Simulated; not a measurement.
**SmAu: single run**

Input:

```yaml
crystal:
  lattice:
    - [3.58739315, 3.58739315, 0.0]
    - [0.0, 3.58739315, 3.58739315]
    - [3.58739315, 0.0, 3.58739315]
  atoms:
    - { symbol: Au, position: [0.0, 0.0, 0.0] }
    - { symbol: Au, position: [0.5, 0.5, 0.5] }
    - { symbol: Sm, position: [0.25, 0.25, 0.25], spin: 5.6 }
    - { symbol: Sm, position: [0.75, 0.75, 0.75], spin: 5.6 }
kpoints:
  mp_grid: { grid: [4, 4, 4], shift: [0, 0, 0] }
magnetization:
  spin_polarized: true
scf:
  occupations: { method: fermi_dirac }
  mixing: { algorithm: broyden, beta: 0.3 }
hamiltonian:
  pseudopotentials: { kind: paw, source: dft }
  xc: b3lyp
basis:
  ecutwfc: 420
output:
  forces: true
  stress: true
  eigenvalues: true
  write_density: true
  write_potential: true
  elf: true
  volumetric_format: npy
```

Launch command:

```bash
dft run input.yaml --threads 1 --pin off --max-ram 2560MiB --backend cpu --events-out ev --progress --plain --runs-dir out
```

Origin of the cell: a database entry, scaled a little.

The smearing width isn't typed, so it takes its default of 0.1 eV.

Output (shortened):

```
SCF iter   1: F=—  HF=-43021.023311 eV  Δρ=9.93e-1  dr2=2.55e3  dr2_m=3.36e1  M=2.525 μB ∫|m|=2.525 μB
SCF iter   2: F=—  HF=-43074.522962 eV  Δρ=7.27e-1  dr2=9.46e2  dr2_m=1.40e1  M=0.993 μB ∫|m|=1.065 μB  κ⁻¹=1.0e0(r=1)
SCF iter   3: F=—  HF=-42965.406516 eV  Δρ=5.78e-1  dr2=6.35e2  dr2_m=6.42e0  M=0.870 μB ∫|m|=0.948 μB  κ⁻¹=1.9e-4(r=2)
SCF iter   4: F=—  HF=-44144.405950 eV  Δρ=1.55e0  dr2=6.52e3  dr2_m=2.01e-1  M=3.398 μB ∫|m|=3.398 μB  κ⁻¹=6.7e-6(r=3)
[… 132 lines left out …]
SCF iter   6: F=—  HF=-42914.414284 eV  Δρ=4.00e-5  dr2=6.78e-6  dr2_m=1.95e-7  M=0.587 μB ∫|m|=5.676 μB  κ⁻¹=5.7e-3(r=5)
SCF iter   7: F=—  HF=-42914.414297 eV  Δρ=2.40e-5  dr2=3.62e-6  dr2_m=6.67e-8  M=0.586 μB ∫|m|=5.676 μB  κ⁻¹=2.6e-3(r=6)
SCF iter   8: F=-42914.414309 eV  HF=-42914.414309 eV  Δρ=1.45e-5  dr2=8.70e-7  dr2_m=6.87e-9  M=0.586 μB ∫|m|=5.676 μB
SCF iter   1: F=—  HF=-42914.414311 eV  Δρ=3.72e-5  dr2=9.47e-7  dr2_m=2.18e-7  M=0.586 μB ∫|m|=5.676 μB
Error: SIGTERM received: cancelled by the caller after 1 completed SCF iterations
Step cancelled. What follows is not a result of the run: it is the report of the last solve that finished, which stopped early after 8 SCF iterations.
Magnetization: 0.5863 μB (35.2931 up, 34.7069 down)
Absolute magnetization: 4.8878 μB (∫|ρ↑−ρ↓|, with the PAW one-centre terms)
Spin contamination: 5.4317 ħ² per cell (⟨S²⟩ above its minimum at these occupations)
Per-site moments (μB) at R_I (Å): [(0.005515, 1.281544), (0.005515, 1.281544), (0.421776, 1.281544), (0.421776, 1.281544)]
Free energy (F): -42914.414309 eV
Frozen-core exchange: fock
[… 12 lines left out …]
  E_vxc        = -971.910414  (∫ρ·V_xc dr)
  E_exx        = -203.516999  (= α·E_x^exact, valence–valence)
  E_paw        = -31202.054438  (= ΣΔE_a)
  E_vpaw       = -1156.168034  (= ΣTr[D̂ρ^β])
  E_aug_tail   = 0.002118  (compensation charges beyond the density's cutoff)
  E_ewald      = -8983.999137
  E_core_change = -2.182492  (= ΣΔE_core)
  E_smearing   = -0.119127  (= −TS)
  Σ components = -42914.414309   (vs F -42914.414309, Δ=0.00e0)
End of that report.
```

The run was cut off at its time limit.

Caveats: forces of this functional can be a tenth off on datasets made under PBE; no spin-orbit coupling, though heavy elements are present; settings drawn outside the advised range, so the result may not be the system's; the SCF threshold is looser than advised for a stress; the cutoff lies below the datasets' advice; the exchange threshold is loose for a stress; the k mesh is coarse if the cell is a metal.

The run took 580 s of wall time on 1 CPU thread(s) of a shared host, from the program's own first density.
